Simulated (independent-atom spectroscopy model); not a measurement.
Simulated ion backscattering from a thin film (Rutherford cross sections with L'Ecuyer screening, mean atomic weights, no energy loss or resonances); ideal resolution, and atoms about as light as the ion give no peak. Conditions: 1.5 MeV ⁴He ions, scattering angle 170°.

Q: Which composition gives this spectrum?

```csv
energy (keV),relative intensity
1245,5.7
1386,100.0
```

In this model the signal per atom, relative to the largest, is 0.216 for the peak at 1245, 1.00 for the peak at 1386.

A. RbHg₂
B. Rb₅Hg₁₉
C. RbHg₃
D. Rb₁₀Hg₁₉

A: B. Assignments: 1245 Rb, 1386 Hg. Intensity over signal per atom gives Rb 5.7/0.216 ≈ 26, Hg 100.0/1.00 ≈ 100, in the ratio 5 : 19.
